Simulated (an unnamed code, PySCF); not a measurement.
**ClIn (SMILES [Cl][In]): values from several kinds of calculation**

```tsv
quantity	value	level	conditions
dipole moment	3.52 D	HF/def2-TZVPD, PySCF	[1]
dipole moment	3.55 D	PBE0/def2-TZVPD, PySCF	[1]
dipole moment	3.40 D	r2SCAN/def2-TZVPD, PySCF	[1]
highest occupied level	-9.23 eV	HF/def2-TZVPD, PySCF	[1]
highest occupied level	-7.31 eV	PBE0/def2-TZVPD, PySCF	[1]
highest occupied level	-6.62 eV	r2SCAN/def2-TZVPD, PySCF	[1]
mean static polarisability	59.6 bohr³	HF/def2-TZVPD, PySCF	[1]
mean static polarisability	57.9 bohr³	PBE0/def2-TZVPD, PySCF	[1]
mean static polarisability	57.5 bohr³	r2SCAN/def2-TZVPD, PySCF	[1]
orbital gap	9.61 eV	HF/def2-TZVPD, PySCF	[1]
orbital gap	5.48 eV	PBE0/def2-TZVPD, PySCF	[1]
orbital gap	4.33 eV	r2SCAN/def2-TZVPD, PySCF	[1]
atomisation energy	107.5 kcal/mol	CCSD(T)/CBS(def2-TZVPP,def2-QZVPP) + [CCSDT(Q) - CCSD(T)]/def2-QZVPP + [CCSDTQ - CCSDT(Q)]/def2-SVP, the unnamed code	[2]
atomisation energy De	107.4 kcal/mol	CCSD(T)/CBS(def2-TZVPPD,def2-QZVPPD), the unnamed code	[3]
vertical ionisation energy (to the doublet)	9.40 eV	CCSD(T)/CBS(def2-TZVPPD,def2-QZVPPD), the unnamed code	[3]
```

[1] gas phase, geometry PBE0-D3(BJ)/def2-TZVP. [2] electronic, to ground-state atoms. No spin-orbit coupling. [3] geometry B3LYP-D3(BJ)/def2-TZVP (unnamed code). Frozen core, no spin-orbit coupling.

Levels differ between rows, so values are not all on one footing.
